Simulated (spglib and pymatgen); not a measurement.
# LiTaS2: one structure

```yaml
crystal:
  lattice:
    - [3.34861, 0.00000, 0.00000]
    - [-1.67430, 2.89998, 0.00000]
    - [0.00000, 0.00000, 12.88806]
  atoms:
    - { symbol: Li, position: [0.00000, 0.00000, 0.50000] }
    - { symbol: Li, position: [0.00000, 0.00000, 0.00000] }
    - { symbol: Ta, position: [0.00000, 0.00000, 0.75000] }
    - { symbol: Ta, position: [0.00000, 0.00000, 0.25000] }
    - { symbol: S, position: [0.66667, 0.33333, 0.62788] }
    - { symbol: S, position: [0.33333, 0.66667, 0.37212] }
    - { symbol: S, position: [0.33333, 0.66667, 0.12788] }
    - { symbol: S, position: [0.66667, 0.33333, 0.87212] }
```

Question: Write the same structure as an XYZ file.

Answer: 
```xyz
8
Lattice="3.3486 0.0000 0.0000 -1.6743 2.9000 0.0000 0.0000 0.0000 12.8881" Properties=species:S:1:pos:R:3 pbc="T T T"
Li     0.0000     0.0000     6.4440
Li     0.0000     0.0000     0.0000
Ta     0.0000     0.0000     9.6660
Ta     0.0000     0.0000     3.2220
S      1.6743     0.9667     8.0922
S      0.0000     1.9333     4.7959
S      0.0000     1.9333     1.6481
S      1.6743     0.9667    11.2399
```

Coordinates from mp-1206881 of the Materials Project (computed, not measured). Worked out with spglib and pymatgen to 0.01 Å.
